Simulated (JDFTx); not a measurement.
AlIr(111) slab cut from bulk AlIr (space group Pm-3m, indices of the conventional cell, lattice of the Materials Project entry mp-1885, not re-optimised): 11 atoms in 11 planes, a 1x1 cell of 15.53 Å² (|a| = 4.235, |b| = 4.235 Å), 8.6 Å between the outermost planes, Al outermost, slab composition Al6Ir5, cell height 24.6 Å, 6×6×1 k mesh, Fermi smearing 0.01 Ha, no spin polarisation. Whether this polymorph is the ambient one wasn't checked.

Profiles through the double layer of this slab, charged, in linear PCM (GLSSA13), water, 2 M NaCl; PBE, GBRV ultrasoft potentials, plane waves to 20/100 Ha, JDFTx (a modified build). z is the height above the outermost atoms, φ the plane-averaged electrostatic potential energy of an electron (zero in the bulk liquid), ρ_b the bound charge of solvent and ions, s the cavity shape function (0 in the solid, 1 in the liquid).

```
z (Å)  n (e/Å³)     s  φ (eV)  ρ_b (10⁻³ e/Å³)
-----  --------  ----  ------  ---------------
0.92     0.0635  0.00  -0.727             0.38
1.37     0.0270  0.00  -0.309             2.85
1.83     0.0098  0.04  -0.027             3.95
2.28     0.0034  0.34   0.026             2.28
2.74     0.0012  0.88   0.021             1.33
3.20     0.0004  1.00   0.017             0.48
3.65     0.0001  1.00   0.014             0.18
4.11     0.0000  1.00   0.011             0.07
4.56     0.0000  1.00   0.009             0.03
5.02     0.0000  1.00   0.007             0.02
5.47     0.0000  1.00   0.006             0.01
5.93     0.0000  1.00   0.005             0.01
6.38     0.0000  1.00   0.004             0.01
6.84     0.0000  1.00   0.003             0.00
7.30     0.0000  1.00   0.003             0.00
7.75     0.0000  1.00   0.002             0.00
```

Q: Is the electrode positively or negatively charged, and roughly by how much?

A: Negatively: σ = -8.5 μC/cm² per face. The liquid's bound charge is of the opposite sign overall, and far from the surface φ decays with the screening length (2.1 Å).
